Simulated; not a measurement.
Relaxed-ion elastic tensor of CsCl (rock salt, Fm-3m) in GPa (Voigt order), PBEsol (plane waves, PAW); density 3.41 g/cm³, 41.03 Å³ per atom.

```
33.8   5.2   5.2   0.0   0.0   0.0
 5.2  33.8   5.2   0.0   0.0   0.0
 5.2   5.2  33.8   0.0   0.0   0.0
 0.0   0.0   0.0   3.7   0.0   0.0
 0.0   0.0   0.0   0.0   3.7   0.0
 0.0   0.0   0.0   0.0   0.0   3.7
```

Is the crystal mechanically stable?

Yes: the smallest eigenvalue of C is 3.7 GPa.

Work out the Voigt, Reuss and Hill averages.

K_V = 14.7, K_R = 14.7, K_H = 14.7; G_V = 8.0, G_R = 5.3, G_H = 6.6 GPa.

Give Young's modulus, Poisson's ratio, Pugh's ratio and the universal anisotropy index.

E = 9KG/(3K + G) = 17.3 GPa; ν = 0.30; K/G = 2.21 (ductile by the Pugh limit of 1.75); A_U = 5G_V/G_R + K_V/K_R − 6 = 2.51.

Estimate the sound speeds and the Debye temperature.

v_l = √((K + 4G/3)/ρ) = 2630 m/s, v_t = √(G/ρ) = 1400 m/s, mean 1560 m/s; Θ = (h/k)(3n/4πV)^(1/3) v_m = 135 K.

Give the Zener ratio and Young's modulus along [100], [110] and [111].

A = 2C44/(C11 − C12) = 0.26; 1/E = S11 − 2(S11 − S12 − S44/2)Γ with Γ = 0, 1/4, 1/3 gives 32.4, 12.5, 10.3 GPa.

The workflow started from a Materials Project entry (that database holds measured and hypothetical structures alike); the Crystallography Open Database files this formula in space group No. 225, but the cells were not matched. It is not the phase usual at ambient conditions (space group No. 221). Symmetry was held in the PBEsol relaxation; phonons on a q-mesh show no instability. Scalar-relativistic: spin–orbit coupling is off unless named, which matters more the heavier the elements.

Potentials: the later of the program's two PAW sets.
